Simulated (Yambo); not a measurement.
Yambo run on Pb$_{2}$SeS (space group P4/mmm, No. 123). The wavefunctions come from this Quantum ESPRESSO step (PBE, PseudoDojo stringent norm-conserving files, scalar-relativistic):

```
&CONTROL
  calculation = 'nscf'
  pseudo_dir = './pseudo'
  outdir = './out'
/
&SYSTEM
  ibrav = 0
  nat = 4
  ntyp = 3
  ecutwfc = 104.0
  ecutrho = 416.0
  occupations = 'fixed'
  force_symmorphic = .true.
  nbnd = 327
/
&ELECTRONS
  conv_thr = 4e-09
  diago_full_acc = .true.
  diago_thr_init = 1e-08
/
ATOMIC_SPECIES
S 32.0600 S.upf
Se 78.9710 Se.upf
Pb 207.2000 Pb.upf
CELL_PARAMETERS angstrom
  4.239993828000   0.000000000000   0.000000000000
  0.000000000000   4.239993828000   0.000000000000
  0.000000000000   0.000000000000   6.019450096000
ATOMIC_POSITIONS crystal
S   0.000000000000   0.000000000000   0.500000000000
Se   0.500000000000   0.500000000000   0.000000000000
Pb   0.000000000000   0.000000000000   0.000000000000
Pb   0.500000000000   0.500000000000   0.500000000000
K_POINTS automatic
2 2 2 0 0 0
```

Yambo input:

```
rim_cut
gw0
dyson
el_el_corr
HF_and_locXC
ppa
em1d
RandQpts= 1000000
RandGvec= 1 Ry
EXXRLvcs= 104 Ry
VXCRLvcs= 416 Ry
Chimod= "HARTREE"
% BndsRnXp
 18 | 326 |
%
NGsBlkXp= 12 Ry
% LongDrXp
 1.0 | 1.0 | 1.0 |
%
PPAPntXp= 27.2114 eV
% GbndRnge
 1 | 326 |
%
GTermKind= "BG"
DysSolver= "n"
ExtendOut
% QPkrange
 1 | 1 | 37 | 38 |
 4 | 4 | 37 | 38 |
 5 | 5 | 37 | 38 |
 6 | 6 | 37 | 38 |
%
```

k points by index: 1 = Γ, 4 = R, 5 = M, 6 = A.

Table of the .qp output:

```
#    K-point    Band    Eo [eV]    E [eV]    E-Eo [eV]    Vxc [eV]    Vnlxc [eV]    Sc|Eo [eV]    Sc|E [eV]    dSc/dw|Eo [eV]    Re(Z)    Im(Z)
#
    1    37    -2.133330    -2.680905    -0.547575    -13.08358    -15.72235    1.940119    2.091189    -7.506368    0.783787    -0.001033
    1    38    3.656210    3.334614    -0.321595    -8.575073    -4.491630    -4.478170    -4.405038    -6.190863    0.814654    -0.001640
    4    37    0.000000    -0.326996    -0.326996    -14.51865    -16.03685    1.109165    1.191201    -6.825463    0.799467    -0.001212
    4    38    0.155426    -0.018347    -0.173773    -9.849755    -6.192762    -3.870519    -3.830766    -6.228170    0.813747    -0.001186
    5    37    -3.389514    -4.046770    -0.657256    -11.72873    -15.00075    2.423070    2.614763    -7.938339    0.774149    0.002448
    5    38    3.646556    3.350959    -0.295597    -8.572000    -4.569597    -4.363430    -4.298000    -6.024601    0.818732    -0.711030E-3
    6    37    -0.885865    -1.272709    -0.386844    -14.58029    -16.75199    1.686581    1.784855    -6.911246    0.797456    -0.001343
    6    38    1.929639    1.933536    0.003897    -10.92764    -6.727458    -4.195354    -4.196290    -6.343638    0.810946    -0.001348
```
(The two width columns are left out.) Convergence of these settings isn't established.

Spin-orbit coupling is not included.

Geometry relaxed with PBEsol.

The structure is a Materials Project entry; no match was found in the copy of COD used, and its stability was not checked.
